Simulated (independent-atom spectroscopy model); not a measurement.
# Data sheet for Ga₄Fe₃ from an independent-atom model

Density 7.654 g/cm³ (from a DFT-relaxed cell); formula mass 446 g/mol; mass fractions Ga 62.5 %, Fe 37.5 %.

**Electron-excited X-ray lines.** Line intensities are computed for a thin foil, without absorption or detector efficiency. Only a fixed set of main lines is modelled (Kα, Kβ; from Sc Lℓ, Lη, Lα, Lβ1-4,6,15, Lγ1-3; from Gd Mα and Mβ, which are rough), and Siegbahn partners within 80 eV are merged at their weighted mean. Lines under 0.5 % are left out.

Conditions: 200 keV beam, spectrum up to 20 keV.

| energy (keV) | assignment | relative intensity |
| --- | --- | --- |
| 0.615 | Fe Lℓ | 6.2 |
| 0.628 | Fe Lη | 1.7 |
| 0.705 | Fe Lα1,2 | 58.3 |
| 0.718 | Fe Lβ1 | 16.7 |
| 0.792 | Fe Lβ3,4 | 3.3 |
| 0.957 | Ga Lℓ | 5.2 |
| 0.984 | Ga Lη | 2.2 |
| 1.098 | Ga Lα1,2 | 100.0 |
| 1.125 | Ga Lβ1 | 45.5 |
| 1.193 | Ga Lβ3,4 | 5.6 |
| 6.400 | Fe Kα1,2 | 79.4 |
| 7.058 | Fe Kβ1,3 | 10.7 |
| 9.243 | Ga Kα1,2 | 92.1 |
| 10.263 | Ga Kβ1,3 | 12.9 |

**Photoelectron survey.** Peak areas are calculated for a homogeneous solid (computed cross sections, dipole angular factors, TPP-2M paths, tabulated binding energies of the elements, no chemical shifts). The TPP-2M gap parameter is set to 0, which shortens the paths if the solid is an insulator. Listed are full shells bound by more than 14 eV, with kinetic energy above 150 eV and area above 1 % of the strongest (a doublet is listed only if both partners pass the cuts on binding and kinetic energy, and then whole if its stronger partner passes 1 %); Auger lines and the 2s levels of N, O and F are left out, and shallow levels are bands in real solids.

Conditions: photon energy 1486.7 eV, 45° between source and analyser.

| binding energy (eV) | assignment | relative intensity |
| --- | --- | --- |
| 18.7 | Ga 3d | 14.3 |
| 52.7 | Fe 3p | 15.1 |
| 91.3 | Fe 3s | 6.1 |
| 100.0 | Ga 3p3/2 | 24.7 |
| 103.5 | Ga 3p1/2 | 12.8 |
| 159.5 | Ga 3s | 12.0 |
| 706.8 | Fe 2p3/2 | 60.7 |
| 719.9 | Fe 2p1/2 | 31.1 |
| 844.6 | Fe 2s | 21.2 |
| 1116.4 | Ga 2p3/2 | 100.0 |
| 1143.2 | Ga 2p1/2 | 49.4 |
| 1299.0 | Ga 2s | 17.8 |

**X-ray optical constants.** Computed refractive index n = 1 − δ + iβ (Henke tables, independent atoms, no near-edge structure). The attenuation length counts photoabsorption alone, and no critical angle is given where β exceeds 0.3 δ.

| hν (eV) | δ | β | attenuation length (μm) | critical angle (°) |
| --- | --- | --- | --- | --- |
| 70.2 | 4.618e-02 | 7.489e-02 | 0.0188 | – |
| 277 | 1.084e-02 | 6.303e-03 | 0.0565 | – |
| 525 | 3.488e-03 | 9.596e-04 | 0.196 | 4.79 |
| 1486.7 | 5.918e-04 | 2.335e-04 | 0.284 | – |
| 1740 | 4.574e-04 | 1.351e-04 | 0.420 | 1.73 |
| 2293.2 | 2.725e-04 | 5.041e-05 | 0.853 | 1.34 |
| 5414.7 | 4.763e-05 | 2.129e-06 | 8.56 | 0.559 |
| 6930.3 | 2.790e-05 | 8.452e-07 | 16.8 | 0.428 |
| 20400 | 3.494e-06 | 1.182e-07 | 40.9 | 0.151 |

The total electron density is 2.09 per Å³.

**X-ray fluorescence.** Calculated with the Sherman equation for a thick sample under monochromatic light: primary fluorescence only, ideal detector. Only a fixed set of main lines is modelled (Kα, Kβ; from Sc Lℓ, Lη, Lα, Lβ1-4,6,15, Lγ1-3; from Gd Mα and Mβ, which are rough), and Siegbahn partners within 80 eV are merged at their weighted mean. Lines under 1 keV or 0.3 % are left out.

Conditions: 8.048 keV photons, incidence 60°, take-off 40° from the surface.

```
energy (keV)  assignment  relative intensity  depth (μm)
       6.400    Fe Kα1,2               100.0         4.0
       7.058    Fe Kβ1,3                15.1         4.5
```

The depth is the 1/e sampling depth of each line in this geometry.
